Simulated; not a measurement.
**Putting Mg into Bi$_{2}$TeSe$_{2}$**

All numbers below come from an electronic-structure code, DFT PBE+D3(BJ), scalar-relativistic, plane waves, PAW.

Plane waves to 420 eV, a k mesh through Γ of 12×12×12 on the computed 5-atom cell and Gaussian smearing (0.02 eV); no spin polarisation for the host; each changed cell takes a mesh and smearing chosen by its own gap and starts from the host's moments or customary ones, or runs without spin. Cells and atoms are relaxed to the nearest stationary point that keeps the symmetry of their start (forces under 0.02 to 0.04 eV/Å, stress under 0.1 to 0.2 GPa); energies are at zero smearing, without zero-point or thermal terms.

Relaxed host (gap on the mesh 0.55 eV):

```xyz
5
Lattice="2.1164 1.2219 9.6646 -2.1164 1.2219 9.6646 0.0000 -2.4438 9.6646" Properties=species:S:1:pos:R:3 pbc="T T T"
Bi    0.0000    0.0000   11.7705
Bi    0.0000    0.0000   17.2231
Te    0.0000    0.0000    0.0000
Se    0.0000    0.0000    6.0373
Se    0.0000    0.0000   22.9564
```

Cases: (1) 1 Mg in a 1×1×1 repeat of the cell, at (0.500 0.500 0.500) in fractions of that repeat, 2.72 Å from the nearest atom of the relaxed host.

Task: Give the energy per Mg taken from Mg metal (negative: uptake is favourable), the mean voltage, the swelling and the final surroundings.

Result:
| case | formula | energy per Mg (eV) | mean voltage (V) | ΔV (%) | principal strains (%) | nearest host atoms of the first Mg | gap (eV) |
| --- | --- | --- | --- | --- | --- | --- | --- |
| 1 | MgBi2TeSe2 | -1.09 | 0.54 | +4.4 | +22.7 -7.8 -7.8 | 6 (Se) from 2.72 Å | 0 |

Each ion keeps what symmetry its start has, so a lower place off a symmetric site can be missed, above all for H.

Voltages count 2 electrons per Mg and hold for the ions inside the host, not for its break-up into other phases.

Relaxed structure of case 1:

```cif
data_structure
_symmetry_space_group_name_H-M 'R-3m:H'
_symmetry_Int_Tables_number 166
_cell_length_a 3.9044
_cell_length_b 3.9044
_cell_length_c 35.5735
_cell_angle_alpha 90.000
_cell_angle_beta 90.000
_cell_angle_gamma 120.000
_cell_volume 469.63
loop_
_atom_site_label
_atom_site_type_symbol
_atom_site_symmetry_multiplicity
_atom_site_Wyckoff_symbol
_atom_site_fract_x
_atom_site_fract_y
_atom_site_fract_z
_atom_site_occupancy
Bi1 Bi 6 c 0.66667 0.33333 0.72992 1
Te1 Te 3 a 0.00000 0.00000 0.00000 1
Se1 Se 6 c 0.33333 0.66667 0.87621 1
Mg1 Mg 3 b 0.66667 0.33333 0.83333 1
```

Spin-orbit coupling is left out.

Cost: 2 runs of about 14 core-minutes in all, on Arm Neoverse V1 (shared hosts).